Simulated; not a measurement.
The cell below belongs to a search over invented structures; it isn't taken from experiment.

Input and command of a plane-wave DFT calculation:

```yaml
crystal:
  lattice:
    - [2.62940512, -3.53832985, 0.0]
    - [2.62940512, 3.53832985, 0.0]
    - [0.0, 0.0, 9.18452465]
  atoms:
    - { symbol: Ti, position: [0.5, 0.5, 0.0], spin: 1.0 }
    - { symbol: Ti, position: [0.0, 0.5, 0.0], spin: 1.0 }
    - { symbol: Ti, position: [0.5, 0.0, 0.0], spin: 1.0 }
    - { symbol: Te, position: [0.0, 0.0, 0.35207669] }
    - { symbol: Te, position: [0.0, 0.0, 0.64792331] }
    - { symbol: Se, position: [0.20293286, 0.79706714, 0.5] }
    - { symbol: Se, position: [0.79706714, 0.20293286, 0.5] }
basis:
  ecutwfc: 420
kpoints:
  mp_grid: { grid: [4, 4, 2] }
hamiltonian:
  xc: pbe
scf:
  occupations: { method: gaussian, width: 0.1 }
  lower_state_search: "off"
output:
  forces: true
  stress: true
  eigenvalues: true
  populations: true
magnetization:
  spin_polarized: true
relax:
  adjacent_minimum: "off"
  f_tol: 0.04
  max_steps: 70
  cell: { stress_tol: 0.4 }
```

```bash
dft run input.yaml --threads 1 --pin off --max-ram 2560MiB --backend cpu --events-out ev --progress --plain --runs-dir out
```

Processor: Intel(R) Xeon(R) Processor @ 2.70GHz, 1 thread, on a host shared with other jobs.

Q: Estimate time, memory and problem size.

A: About 9.1 min, peak memory 0.66 GiB. It solves 62 bands at 14 k points (after reduction by symmetry) with about 3303 plane waves (on the last cell), in 255 SCF iterations over 17 ionic steps.
